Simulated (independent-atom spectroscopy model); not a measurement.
Sr₂FeO₄: microprobe k-ratios

Material: Sr₂FeO₄, density 5.369 g/cm³ (from a DFT-relaxed cell). k-ratios are calculated against notional pure-element standards by Monte Carlo with 8000 tracks; absorption is included, secondary fluorescence is not, and H to Be give no line. Absorption of lines under 1 keV comes from tables that are poor there, so their k-ratios are uncertain by tens of per cent; lines near an edge of the matrix are ill-defined too.

Input settings:

```yaml
task: "epma"
elements: ["Sr", "Fe", "O"]
counts: [2, 1, 4]
density: 5.369   # g/cm^3
beam_energy: 20.0   # keV
take_off_angle: 40   # deg
```

Beam 20 keV at normal incidence, take-off angle 40°.

| line | mass share (%) | k-ratio | k / mass fraction | escaping fraction | mean depth (nm) |
| --- | --- | --- | --- | --- | --- |
| Sr Lα | 59.4 | 0.498 | 0.84 | 0.64 | 540 |
| Fe Kα | 18.9 | 0.185 | 0.98 | 0.95 | 440 |
| O Kα | 21.7 | 0.0550 | 0.25 | 0.11 | 580 |

Run: 0.88 s of CPU time on 1 thread of Intel(R) Xeon(R) Processor @ 2.60GHz (shared host), peak memory 0.87 GiB. The time includes the standards where they had not yet been cached.
